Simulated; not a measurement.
A scan (energy over volume and axial ratio; atoms clamped) gave these values. Level of theory: r2SCAN (plane waves to 500 eV, PAW, scalar-relativistic).

| Item | Result |
|---|---|
| Shear modulus C′ = (C11 − C12)/2 (fit, atoms clamped) | 53 GPa |

Question: Of these crystals, all scanned alike, which one is it?
A. Mg₂Si (antifluorite type, space group Fm-3m)
B. BeTe (zinc blende)
C. CuI (zinc blende)
D. Ni (fcc, Cu type)

Answer: A, Mg₂Si (antifluorite type, space group Fm-3m). The others have, for the shear modulus C′ = (C11 − C12)/2: CuI 9 GPa, Ni 71 GPa, BeTe 32 GPa

All were relaxed with their symmetry unable to fall. CuI is run without spin polarisation. Relaxed Ni ends ferromagnetic. Spin-orbit coupling is left out. Other magnetic orders were not checked, so this need not be the ground state. (This holds for the magnetic or f-shell members.)

(A scan under strain: stresses follow from slopes of the energy per volume, elastic moduli from its curvatures.)
